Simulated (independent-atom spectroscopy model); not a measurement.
Simulated: angle-resolved photoelectron peak ratio of a uniform film on a substrate, with effective attenuation lengths from TPP-2M inelastic mean free paths (nominal band gaps) corrected for elastic scattering by the single-scattering albedo, Dirac-Hartree-Slater cross sections, magic-angle geometry in the dipole approximation. Angles are from the surface normal. Film CdTe (5.49 g/cm³) on SiC (3.21 g/cm³), photon energy 5414.7 eV, peaks Te 2p3/2 (film) and Si 1s (substrate).

Attenuation lengths: 1.79 nm for the film peak in the film, 5.04 nm for the substrate peak in the film and 5.94 nm in the substrate.

Q: The model is R = R∞·[1 − exp(−d/(L_f cos θ))]/exp(−d/(L_s cos θ)), with L_f and L_s the lengths of the film and substrate peaks in the film, and R∞ = 0.6667 the ratio of the two bulk signals. How thick is the film?

```csv
emission angle (°),film/substrate ratio
0,0.380
10,0.386
20,0.403
30,0.435
40,0.488
45,0.526
50,0.576
55,0.641
```

A: d = 1.1 nm. At normal emission 1 − exp(−d/L_f) = 0.459 and exp(−d/L_s) = 0.804, which gives R ≈ 0.380.
